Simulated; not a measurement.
The elements of this relaxed trial crystal are hidden behind letters.

```
lattice vectors (Å)
   4.2141    0.0000    0.0000
   0.0000    4.3801    0.0000
   0.0000    0.0000    7.9634
fractional positions
X 0.0000 0.0000 0.0000
Z 0.0000 0.5000 0.5000
Q 0.5000 0.5000 0.2474
Q 0.5000 0.5000 0.7526
```

These are results of an electronic-structure code, DFT PBE, scalar-relativistic, plane waves, PAW, not measurements. Settings of the last relaxation (4-atom cell): 420 eV, 10×12×6 k points, Gaussian smearing of 0.10 eV, no spin polarisation.

| Quantity | Value |
| --- | --- |
| Space group | Pmmm (No. 47) |
| Conventional cell | a = 4.214 Å, b = 4.380 Å, c = 7.963 Å |
| Volume per atom | 36.75 Å³ |
| Density | 4.50 g/cm³ |
| Energy over the elements | −1.19 eV/atom |
| Gap on the 10×12×6 mesh of the 4-atom cell | 0 eV (a metal) |

Energies are uncorrected and count from the elements' standard states at the same level.

Q: X is an s-block element of period 6, Z is an s-block element of period 2 and Q is a p-block element of period 5. Which elements are they?

A: X = Ba, Z = Li, Q = I, so the formula is BaLiI2. Density times volume gives a mean mass of 4.50 × 36.75/1.6605 = 99.6 u per atom, and this set has 99.5 u. Among the elements that the hints allow, noble gases aside, only these give it. Ba is surrounded by 8 I at 3.62 Å, 4 Ba at 4.21–4.38 Å and 4 Li at 4.54 Å; Li has 4 I at 2.91 Å, 4 Li at 4.21–4.38 Å and 4 Ba at 4.54 Å; I has 2 Li at 2.91 Å and 4 Ba at 3.62 Å.

The end has P2/m (No. 10) at a tolerance of 0.01 Å; the cell shown is made exact in the group found at 0.05 Å. These runs have no spin–orbit coupling, which can matter for I. An odd number of electrons in the primitive cell allows no gap without spin; a larger cell or a magnetic state could open one. The cell is a metal run without spin; a magnetic state may lie lower. Symmetry constrained the relaxation, so the result can be a saddle point.

Wall-clock times with 4 atoms in the input, where recorded: PBE single point, 8.6 s; PBE cell relaxation (2 runs), 3.6 to 14 min each. They ran on one thread of Intel Xeon at 2.5 GHz (Skylake/Cascade Lake). Launch command: `dft run input.yaml --threads 1 --pin off --max-ram 2560MiB --backend cpu --events-out ev --progress --plain --runs-dir out`. This isn't a like-for-like benchmark. The hosts were shared, so the times are rough. The program was a development build.
